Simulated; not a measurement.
**Question.** K2HgO2 in space group I4/mmm (No. 139; K on 4e, Hg on 2a, O on 4e) is relaxed with PBE in a plane-wave PAW code. What lattice parameters of the conventional cell result?

**Answer.** a = 3.997 Å, c = 14.065 Å.

**Question.** Give the free coordinates with the occupied sites.

**Answer.** In one choice of origin and axes:

```
atom  site  symmetry       x       y       z
----  ----  --------  ------  ------  ------
K       4e       4mm  0.0000  0.0000  0.3310
Hg      2a     4/mmm  0.0000  0.0000  0.0000
O       4e       4mm  0.0000  0.0000  0.1411
```

**Question.** Is it a metal or does it have a gap at this level?

**Answer.** A gap of 2.19 eV, direct.

The workflow started from a Materials Project entry (that database holds measured and hypothetical structures alike); the Crystallography Open Database files this formula in space group No. 139, but the cells were not matched. Its standing as an ambient phase is unchecked. The cell was relaxed with PBE under the symmetry of its start; its stability against distortions is not shown here. Spin–orbit coupling is left out wherever it is not named.

Potentials: the later of the program's two PAW sets.
